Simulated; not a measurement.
MoP:
```yaml
crystal:
  lattice:
    - [2.97430, 0.00000, 0.00000]
    - [0.00000, 2.97430, 0.00000]
    - [0.00000, 0.00000, 2.97430]
  atoms:
    - { symbol: Mo, position: [0.00000, 0.00000, 0.00000] }
    - { symbol: P, position: [0.50000, 0.50000, 0.50000] }
```

Relaxed with PBEsol. Special points in fractions of this cell's reciprocal vectors: Γ (0.000, 0.000, 0.000); X (0.000, 0.500, 0.000); M (0.500, 0.500, 0.000); R (0.500, 0.500, 0.500).

List the band energies nearest the Fermi level at these points for the unnamed program at the PBEsol with spin–orbit coupling level (PAW).

In eV from the Fermi level; about four levels below and three above (degenerate sets whole), none deeper than 8.9 eV; points with the same levels are listed once.

```json
[
 {"k": "Γ", "below": "-4.06 -4.06 -4.06 -4.06", "above": "0.26 0.26 0.48 0.48 0.48 0.48"},
 {"k": "X", "below": "-2.88 -2.88 -2.78 -2.78", "above": "1.70 1.70 3.17 3.17"},
 {"k": "M", "below": "-0.95 -0.95 -0.87 -0.87", "above": "2.31 2.31 2.64 2.64"},
 {"k": "R", "below": "-7.30 -7.30 -7.30 -7.30 -7.29 -7.29", "above": "3.25 3.25 3.42 3.42 3.42 3.42"}
]
```

Space group Pm-3m (CsCl type). A made-up cell: these elements were put on the sites of a structure type; neither database checked (COD, Materials Project) lists it. COD files the formula under space group No. 187, so this cell is another polymorph or a model. Its standing as an ambient phase is unchecked. Symmetry was held in the PBEsol relaxation; of distortions, only those at the zone centre were tested. No spin polarisation was allowed.

Potentials: the earlier of the program's two PAW sets. The files were generated under PBE; for other functionals the program regenerates the frozen cores, and for LDA and PBEsol the local potential too.
